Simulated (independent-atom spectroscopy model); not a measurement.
Calculated for a thin film: kinematic factor at the mean atomic weight, Rutherford cross section in the laboratory frame with L'Ecuyer screening, area = atoms × cross section. Energy loss, isotope splitting and nuclear resonances are left out, resolution is ideal, and atoms about as light as the ion give no peak. Conditions: 2 MeV ⁴He ions, scattering angle 165°.

Question: Which composition gives this spectrum?

```tsv
energy (keV)	relative intensity
1508	28.5
1531	100.0
1801	81.1
```

In this model the signal per atom, relative to the largest, is 0.176 for the peak at 1508, 0.190 for the peak at 1531, 1.00 for the peak at 1801.

A. SmFeCo
B. Sm₂Fe₁₅Co₂
C. Sm₂Fe₃Co₇
D. Sm₂Fe₄Co₁₃

Answer: D. Assignments: 1508 Fe, 1531 Co, 1801 Sm. Intensity over signal per atom gives Fe 28.5/0.176 ≈ 160, Co 100.0/0.190 ≈ 530, Sm 81.1/1.00 ≈ 81, in the ratio 4 : 13 : 2.
